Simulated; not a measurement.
**AgTaO₃ (Pm-3m) under strain**

AgTaO₃ (Pm-3m) from a database of computed structures, relaxed with r2SCAN in a plane-wave code. It is cubic, Pm-3m (No. 221); conventional cell a = 3.958 Å, 12.40 Å³ an atom. Around Ta lie 6 O at 1.98 Å; around Ag lie 12 O at 2.80 Å; around O lie 2 Ta at 1.98 Å and 4 Ag at 2.80 Å.

The axes x, y and z are those of this cell:
```xyz
5
Lattice="3.9577 0.0000 0.0000 0.0000 3.9577 0.0000 0.0000 0.0000 3.9577" Properties=species:S:1:pos:R:3 pbc="T T T"
Ta    0.0000    0.0000    0.0000
Ag    1.9788    1.9788    1.9788
O     0.0000    0.0000    1.9788
O     0.0000    1.9788    0.0000
O     1.9788    0.0000    0.0000
```

Unstrained: PBE gives an indirect gap of 1.766 eV, from M to Γ; the least direct gap is 2.288 eV at X. With r2SCAN the valence top lies at M and the conduction bottom at Γ, 2.381 eV higher; the smallest vertical gap, at X, is 2.667 eV. The HSE06 gap is indirect, 3.447 eV (M to Γ), below the direct gap of 3.764 eV at X. Meshes: PBE 6×6×6, r2SCAN 6×6×6, HSE06 4×4×4. Strains are changes of length per length. After each strain the atoms were relaxed again with r2SCAN in this cell and within any symmetry left, so distortions that break it or need a larger cell weren't tested; points keep the names that they have in the unstrained zone. Calculated for a static, non-magnetic cell.

Changes of the least gap in eV (an overlap counts as a negative gap):

| strain | volume change (%) | space group | PBE | r2SCAN | HSE06 | energy rise, r2SCAN (meV/atom) |
| --- | --- | --- | --- | --- | --- | --- |
| uniaxial -0.41 % along y | -0.4 | P4/mmm | 0.000 | 0.000 | 0.000 | 0.3 |
| uniaxial -4.11 % along z | -4.1 | P4/mmm | -0.013 | -0.013 | -0.020 | 35.3 |
| epitaxial +5.8 % in the xy plane, free normal strain -2.17 % | +9.5 | P4/mmm | -0.297 | -0.342 | -0.385 | 113.2 |

Uniaxial -0.41 % along y, other directions held. Stress change with r2SCAN, compression positive: xx +0.45, yy +1.94, zz +0.45 GPa.

Uniaxial -4.11 % along z, other directions held. HSE06: the gap goes from 3.447 to 3.427 eV (-0.020 eV). Stress change with r2SCAN, compression positive: xx +4.83, yy +4.83, zz +23.95 GPa.

Epitaxial +5.8 % in the xy plane, free normal strain -2.17 %. HSE06: the gap goes from 3.447 to 3.062 eV (-0.385 eV). Stress change with r2SCAN, compression positive: xx -22.27, yy -22.27, zz -0.01 GPa.

Spin-orbit coupling is left out, which matters wherever the heavy atoms make up the band edges.

The meshes of the hybrids are coarse, so their gaps aren't converged to the digits shown.

Wall-clock times with 5 atoms in the input: PBE single point (4 runs), 1.3 to 2 s each; r2SCAN single point (4 runs), 2.3 to 5.2 s each; HSE06 single point (4 runs), 31 to 37 s each. They ran on 4 threads of Arm Neoverse V1. Launch command: `dft run input.yaml --threads 4 --pin off --max-ram 4608MiB --backend cpu --events-out ev --progress --plain --runs-dir out`. Each time covers all that its run computed. The hosts were shared with other jobs. The program was a development build.
